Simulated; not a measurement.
Ge3PbSe4 in space group Pm (No. 6; Pearson symbol mP8) under volume change, DFT-LDA with PAW potentials, shape and atoms relaxed at each volume.

```tsv
V (Å³/atom)	E − E(relaxed) (meV/atom)	P (GPa)	gap on the k-mesh (eV)
20.766	31.6	5.53	0.08
21.451	12.9	3.28	0.22
22.136	3.0	1.45	0.34
22.820	0.0	0.00	0.46
23.505	2.5	-1.13	0.57
24.189	9.2	-1.96	0.64
24.874	19.1	-2.56	0.65
```

**Question.** What does a third-order Birch–Murnaghan fit give for V₀, B₀ and B′?

**Answer.** V₀ = 22.82 Å³/atom, B₀ = 41.7 GPa, B′ = 7.4.

The workflow started from a Materials Project entry (that database holds measured and hypothetical structures alike); the Crystallography Open Database copy checked does not list it. Its standing as an ambient phase is unchecked. Symmetry was held in the LDA relaxation; of distortions, only those at the zone centre were tested. A crystal of weakly bound layers computed without a dispersion correction: the cell and the soft elastic constants depend strongly on that. Spin–orbit coupling is left out wherever it is not named.

Potentials: the later of the program's two PAW sets.
